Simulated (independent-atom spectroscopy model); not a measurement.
Calculated for a thin film: kinematic factor at the mean atomic weight, Rutherford cross section in the laboratory frame with L'Ecuyer screening, area = atoms × cross section. Energy loss, isotope splitting and nuclear resonances are left out, resolution is ideal, and atoms about as light as the ion give no peak. Conditions: 0.2 MeV ¹H ions, scattering angle 165°.

Question: Which composition gives this spectrum?

| energy (keV) | relative intensity |
| --- | --- |
| 112.6 | 0.94 |
| 156.1 | 24.1 |
| 186.1 | 100.0 |

In this model the signal per atom, relative to the largest, is 0.0141 for the peak at 112.6, 0.103 for the peak at 156.1, 1.00 for the peak at 186.1.

A. Li₂Mn₃O₇
B. Li₄Mn₅O₁₀
C. LiMn₃O₆
D. Li₆Mn₅O₁₂

Answer: A. Assignments: 112.6 Li, 156.1 O, 186.1 Mn. Intensity over signal per atom gives Li 0.94/0.0141 ≈ 67, O 24.1/0.103 ≈ 230, Mn 100.0/1.00 ≈ 100, in the ratio 2 : 7 : 3.
